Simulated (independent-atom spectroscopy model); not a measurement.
Simulated without chemical shifts from Dirac-Slater cross sections, dipole angular factors and TPP-2M paths; analyser transmission is flat. The TPP-2M gap parameter is set to 0, which shortens the paths if the solid is an insulator. Listed are full shells bound by more than 14 eV, with kinetic energy above 150 eV and area above 1 % of the strongest (a doublet is listed only if both partners pass the cuts on binding and kinetic energy, and then whole if its stronger partner passes 1 %); Auger lines and the 2s levels of N, O and F are left out, and shallow levels are bands in real solids. Conditions: photon energy 1486.7 eV, 54.7° between source and analyser; density 8.671 g/cm³.

Q: Which composition gives this spectrum?

```csv
binding energy (eV),relative intensity
21.6,9.6
23.5,7.5
32.7,1.5
40.4,16.9
41.9,11.8
42.2,0.69
48.0,2.0
60.8,15.2
63.0,0.84
63.8,11.9
103.3,23.8
169.4,6.7
226.4,16.6
237.9,11.4
296.3,18.7
311.9,12.7
400.9,8.1
463.4,3.2
495.8,8.5
563.4,2.6
573.0,100.0
577.8,3.0
583.4,68.6
691.1,2.4
820.8,46.4
870.8,21.0
1006.0,12.7
```

In this model the signal per atom, relative to the largest, is 0.663 for the peak at 226.4, 1.00 for the peak at 573.0, 0.748 for the peak at 296.3.

A. Ta₂Te₃Ir
B. Ta₂Te₂Ir
C. TaTe₄Ir
D. Ta₂Te₄Ir₃

A: C. Assignments: 21.6 Ta 4f7/2, 23.5 Ta 4f5/2, 32.7 Ta 5p3/2, 40.4 Te 4d5/2, 41.9 Te 4d3/2, 42.2 Ta 5p1/2, 48.0 Ir 5p3/2, 60.8 Ir 4f7/2, 63.0 Ir 5p1/2, 63.8 Ir 4f5/2, 103.3 Te 4p, 169.4 Te 4s, 226.4 Ta 4d5/2, 237.9 Ta 4d3/2, 296.3 Ir 4d5/2, 311.9 Ir 4d3/2, 400.9 Ta 4p3/2, 463.4 Ta 4p1/2, 495.8 Ir 4p3/2, 563.4 Ta 4s, 573.0 Te 3d5/2, 577.8 Ir 4p1/2, 583.4 Te 3d3/2, 691.1 Ir 4s, 820.8 Te 3p3/2, 870.8 Te 3p1/2, 1006.0 Te 3s. Intensity over signal per atom gives Ta 16.6/0.663 ≈ 25, Te 100.0/1.00 ≈ 100, Ir 18.7/0.748 ≈ 25, in the ratio 1 : 4 : 1.
